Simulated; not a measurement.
Starting cell, TiS$_{2}$ (CdI2 type):

```
CELL_PARAMETERS angstrom
      3.36059     0.00000     0.00000
     -1.68029     2.91036     0.00000
      0.00000     0.00000     5.52244
ATOMIC_POSITIONS crystal
  Ti 0.00000 0.00000 0.00000
  S  0.33333 0.66667 0.25857
  S  0.66667 0.33333 0.74143
```

In each cell atom 2 (S, nearest neighbour Ti at 2.409 Å; its periodic images, 3.4 Å or more away, move with it) moves by s·(0.000, -0.805, -0.593) (towards the nearest neighbour), the rest being held.

Level of theory: PBE-D3(BJ) (plane waves to 420 eV, PAW, scalar-relativistic). k mesh 13×13×7 (Γ-centred), Fermi-Dirac smearing 0.05 eV. E stands for the smeared free energy. Left out: 1 of 11 points, with atoms too close for the PAW data. With partly filled bands, energies and forces of such displacements shift with the k mesh and the smearing. At this level the bands of TiS2 touch or barely overlap. TiS2 is run without spin polarisation. TiS2 was relaxed with its symmetry unable to fall. ΔE is measured from the undisplaced structure. The last digit holds for this mesh only.

```csv
s (Å),ΔE (meV/cell)
-0.480,464.5
-0.384,316.9
-0.288,193.1
-0.192,94.4
-0.096,26.2
0.000,0.0
0.096,34.0
0.192,155.0
0.288,405.6
0.384,845.7
```

Problem. What force constant k = d²E/ds² at s = 0 does the table give?

Solution. 6.4 eV/Å². It is the second difference of the nearest points, corrected with the next pair.

Problem. With k = 6.43 eV/Å² from the forces, is the well harmonic out to s = 0.384 Å?

Solution. ½ks² = 474 meV/cell against the computed 846 meV/cell, so the well is stiffer than harmonic there.

(A displaced cell: forces are minus the slopes of the energy, force constants its curvatures, and phonons follow from these.)
